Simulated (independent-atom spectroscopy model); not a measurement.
# Data sheet for LaGePt from an independent-atom model

Density 9.777 g/cm³ (from a DFT-relaxed cell); formula mass 407 g/mol; mass fractions La 34.2 %, Ge 17.9 %, Pt 48.0 %.

**X-ray fluorescence.** Simulated primary fluorescence of a thick homogeneous sample (Sherman equation, xraylib cascade cross sections); no secondary enhancement or detector response. Only a fixed set of main lines is modelled (Kα, Kβ; from Sc Lℓ, Lη, Lα, Lβ1-4,6,15, Lγ1-3; from Gd Mα and Mβ, which are rough), and Siegbahn partners within 80 eV are merged at their weighted mean. Lines under 1 keV or 0.3 % are left out.

Conditions: 22.163 keV photons, incidence 45°, take-off 45° from the surface.

| energy (keV) | assignment | relative intensity | depth (μm) |
| --- | --- | --- | --- |
| 2.050 | Pt Mα1,2 | 1.8 | 0.41 |
| 2.127 | Pt Mβ | 0.94 | 0.43 |
| 4.649 | La Lα1,2 | 3.3 | 1.3 |
| 5.042 | La Lβ1 | 2.4 | 1.5 |
| 5.062 | La Lβ4 | 0.61 | 1.5 |
| 5.143 | La Lβ3 | 0.98 | 1.6 |
| 5.384 | La Lβ2,15 | 0.76 | 1.8 |
| 5.792 | La Lγ1 | 0.41 | 1.6 |
| 6.069 | La Lγ2,3 | 0.36 | 1.5 |
| 8.266 | Pt Lℓ | 4.2 | 2.9 |
| 9.362 | Pt Lα2 | 11.2 | 3.7 |
| 9.443 | Pt Lα1 | 100.0 | 3.8 |
| 9.876 | Ge Kα1,2 | 93.6 | 4.2 |
| 9.975 | Pt Lη | 1.9 | 4.2 |
| 10.840 | Pt Lβ6 | 1.8 | 5.0 |
| 10.854 | Pt Lβ4 | 9.5 | 5.0 |
| 10.980 | Ge Kβ1,3 | 16.4 | 5.1 |
| 11.071 | Pt Lβ1 | 87.1 | 5.2 |
| 11.101 | Ge Kβ2 | 0.36 | 5.2 |
| 11.235 | Pt Lβ3 | 9.8 | 4.4 |
| 11.248 | Pt Lβ2,15 | 23.6 | 4.4 |
| 12.942 | Pt Lγ1 | 14.1 | 4.3 |
| 13.273 | Pt Lγ2 | 2.2 | 4.5 |
| 13.361 | Pt Lγ3 | 2.4 | 4.0 |

The depth is the 1/e sampling depth of each line in this geometry.

**X-ray optical constants.** With n = 1 − δ + iβ, δ and β are computed by summing Henke factors over the formula unit; they are rough near edges. The attenuation length counts photoabsorption alone, and no critical angle is given where β exceeds 0.3 δ.

| hν (eV) | δ | β | attenuation length (μm) | critical angle (°) |
| --- | --- | --- | --- | --- |
| 183.3 | 1.509e-02 | 8.361e-03 | 0.0644 | – |
| 371 | 4.696e-03 | 3.433e-03 | 0.0775 | – |
| 676.8 | 1.900e-03 | 9.140e-04 | 0.160 | – |
| 2293.2 | 2.436e-04 | 1.106e-04 | 0.389 | – |
| 6120 | 4.116e-05 | 6.817e-06 | 2.37 | 0.520 |
| 10700 | 1.369e-05 | 9.782e-07 | 9.43 | 0.300 |

The total electron density is 2.42 per Å³.

**Electron-excited X-ray lines.** Line intensities are computed for a thin foil, without absorption or detector efficiency. Only a fixed set of main lines is modelled (Kα, Kβ; from Sc Lℓ, Lη, Lα, Lβ1-4,6,15, Lγ1-3; from Gd Mα and Mβ, which are rough), and Siegbahn partners within 80 eV are merged at their weighted mean. Lines under 0.5 % are left out.

Conditions: 200 keV beam, spectrum up to 10 keV.

| energy (keV) | assignment | relative intensity |
| --- | --- | --- |
| 1.037 | Ge Lℓ | 3.1 |
| 1.068 | Ge Lη | 1.2 |
| 1.188 | Ge Lα1,2 | 64.0 |
| 1.219 | Ge Lβ1 | 27.1 |
| 1.291 | Ge Lβ3,4 | 3.5 |
| 2.050 | Pt Mα1,2 | 100.0 |
| 2.127 | Pt Mβ | 46.6 |
| 4.121 | La Lℓ | 2.3 |
| 4.529 | La Lη | 0.73 |
| 4.649 | La Lα1,2 | 59.4 |
| 5.042 | La Lβ1 | 26.3 |
| 5.062 | La Lβ4 | 4.0 |
| 5.143 | La Lβ3 | 6.2 |
| 5.212 | La Lβ6 | 0.53 |
| 5.384 | La Lβ2,15 | 9.7 |
| 5.792 | La Lγ1 | 4.4 |
| 6.069 | La Lγ2,3 | 2.4 |
| 8.266 | Pt Lℓ | 3.2 |
| 9.362 | Pt Lα2 | 6.6 |
| 9.443 | Pt Lα1 | 57.8 |
| 9.876 | Ge Kα1,2 | 53.8 |
| 9.975 | Pt Lη | 0.64 |
